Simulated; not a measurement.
Computed properties of K$_{2}$Sn$_{2}$O$_{3}$

K2Sn2O3:
```cif
data_K4O6Sn4
_chemical_formula_sum 'K4 Sn4 O6'
_space_group_name_H-M_alt 'P 1'
_space_group_IT_number 1
_cell_length_a 7.24042
_cell_length_b 7.24042
_cell_length_c 7.24042
_cell_angle_alpha 109.471
_cell_angle_beta 109.471
_cell_angle_gamma 109.471
loop_
_space_group_symop_operation_xyz
  'x, y, z'
loop_
_atom_site_label
_atom_site_type_symbol
_atom_site_fract_x
_atom_site_fract_y
_atom_site_fract_z
_atom_site_occupancy
K1 K 0.01838 0.50000 0.00000 1
K2 K 0.00000 0.01838 0.50000 1
K3 K 0.48162 0.48162 0.48162 1
K4 K 0.50000 0.00000 0.01838 1
Sn1 Sn 0.01006 0.01006 0.01006 1
Sn2 Sn 0.50000 0.00000 0.48994 1
Sn3 Sn 0.48994 0.50000 0.00000 1
Sn4 Sn 0.00000 0.48994 0.50000 1
O1 O 0.98304 0.25000 0.23304 1
O2 O 0.51696 0.75000 0.26696 1
O3 O 0.23304 0.98304 0.25000 1
O4 O 0.26696 0.51696 0.75000 1
O5 O 0.25000 0.23304 0.98304 1
O6 O 0.75000 0.26696 0.51696 1
```

Space group I2_13 (No. 199); conventional cell a = b = c = 8.3605 Å, α = β = γ = 90.00°.

Method: the unnamed program at the r²SCAN level (PAW). The cell and atoms are relaxed at this level. Other levels are named where they apply.

**Cell and energy**

- Volume per atom = 20.87 Å³
- Density = 4.13 g/cm³
- Formation energy from the elements (no fitted shifts) = -152 kJ/mol of atoms

**Electronic structure**

Band gap: 1.50 eV (indirect)
Valence-band maximum: at H
Conduction-band minimum: on the Γ–H line, 84 % of the way from Γ (6 equivalent valleys)
Smallest direct gap on the standard path: 1.54 eV
Electron effective mass: 0.48, 0.54, 1.8 mₑ (principal values)
Hole effective mass: 0.25 mₑ (isotropic)
HSE06 gap on the r²SCAN cell: 1.85 eV
Gap with spin–orbit coupling: 1.39 eV

**Mechanics**

- Bulk modulus (Birch–Murnaghan fit) = 26.2 GPa
- Pressure derivative B′ = 5.6

**Charges**

Bader charges: K +0.82, Sn +1.25, O -1.38 e

The first step of the workflow began from a Materials Project structure, measured or hypothetical; the Crystallography Open Database copy checked does not list it. COD files the formula under space group No. 166. Its standing as an ambient phase is unchecked. The cell was relaxed with r²SCAN under the symmetry of its start; its stability against distortions is not shown here. The references are the lowest solids computed at this level, not always the standard phases (solids in place of the gases). Spin–orbit coupling is left out wherever it is not named.

Potentials: the later of the program's two PAW sets.
